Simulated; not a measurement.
A starting guess for CsSnI3:

```
CELL_PARAMETERS angstrom
      8.52351     0.00000     0.00000
      0.00000    12.02665     0.00000
      0.00000     0.00000     8.49505
ATOMIC_POSITIONS crystal
  Cs 0.48770 0.25000 0.99160
  Cs 0.98770 0.25000 0.50840
  Cs 0.51230 0.75000 0.00840
  Cs 0.01230 0.75000 0.49160
  Sn 0.00000 0.00000 0.00000
  Sn 0.50000 0.50000 0.50000
  Sn 0.00000 0.50000 0.00000
  Sn 0.50000 0.00000 0.50000
  I  0.03130 0.25000 0.05860
  I  0.53130 0.25000 0.44140
  I  0.96870 0.75000 0.94140
  I  0.46870 0.75000 0.55860
  I  0.28800 0.53700 0.21300
  I  0.78800 0.96300 0.28700
  I  0.71200 0.03700 0.78700
  I  0.21200 0.46300 0.71300
  I  0.71200 0.46300 0.78700
  I  0.21200 0.03700 0.71300
  I  0.28800 0.96300 0.21300
  I  0.78800 0.53700 0.28700
```

Q: What pressure and largest force component does DFT-PBEsol with PAW potentials find here?

A: 1.0 GPa and 0.23 eV/Å.

Q: Cell and atoms are relaxed under the start's symmetry. What changes?

A: The volume grows by 3.7 % and the energy changes by -17 meV/atom; space group Pnma. Structure at the end of this first relaxation, on a coarse k-mesh:
```
CELL_PARAMETERS angstrom
      8.76117     0.00000     0.00000
      0.00000    12.21371     0.00000
      0.00000     0.00000     8.43699
ATOMIC_POSITIONS crystal
  Cs 0.43229 0.25000 0.97571
  Cs 0.93229 0.25000 0.52429
  Cs 0.56771 0.75000 0.02429
  Cs 0.06771 0.75000 0.47571
  Sn 0.00000 0.00000 0.00000
  Sn 0.50000 0.50000 0.50000
  Sn 0.00000 0.50000 0.00000
  Sn 0.50000 0.00000 0.50000
  I  0.00311 0.25000 0.07314
  I  0.50311 0.25000 0.42686
  I  0.99689 0.75000 0.92686
  I  0.49689 0.75000 0.57314
  I  0.29496 0.53411 0.20194
  I  0.79496 0.96589 0.29806
  I  0.70504 0.03411 0.79806
  I  0.20504 0.46589 0.70194
  I  0.70504 0.46589 0.79806
  I  0.20504 0.03411 0.70194
  I  0.29496 0.96589 0.20194
  I  0.79496 0.53411 0.29806
```

Symmetry was held in the PBEsol relaxation. Spin–orbit coupling is left out wherever it is not named.

Potentials: the later of the program's two PAW sets.
